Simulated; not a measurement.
BN:
Space group P6₂22 (No. 180); a = 2.595 Å, b = 2.595 Å, c = 5.799 Å, α = 90.00°, β = 90.00°, γ = 120.00°

| atom | site | symmetry | x | y | z |
|---|---|---|---|---|---|
| B | 3d | 222 | 0.5000 | 0.0000 | 0.5000 |
| N | 3c | 222 | 0.5000 | 0.0000 | 0.0000 |

Relaxed at zero pressure with PBE+D3(BJ) in a plane-wave PAW code.

Question: The volume is lowered by 6 % and shape and atoms relax at that volume. What pressure results, and how do the axes share the change?

Answer: 26.7 GPa; a -2.1 %, b -2.1 %, c -1.9 %; the energy rises by 27 meV/atom.

Question: The gap sampled on the k-mesh is 3.72 eV before. And after?

Answer: 3.79 eV.

Question: Give the new structure.

Answer: 
Space group P6₂22 (No. 180); a = b = 2.5408 Å, c = 5.6866 Å, α = β = 90.00°, γ = 120.00°

```tsv
atom	site	symmetry	x	y	z
B	3d	222	0.5000	0.0000	0.5000
N	3c	222	0.5000	0.0000	0.0000
```

The phase is kept; no other phase was compared at this pressure.

Space group P6_222. The start of the workflow was typed in or built on a structure type; neither database checked (COD, Materials Project) lists it. It is not the phase usual at ambient conditions (space group No. 186, 194, 216). The PBE+D3(BJ) relaxation kept the symmetry of its start; whether a distortion lowers the energy is not shown.

Potentials: the later of the program's two PAW sets.
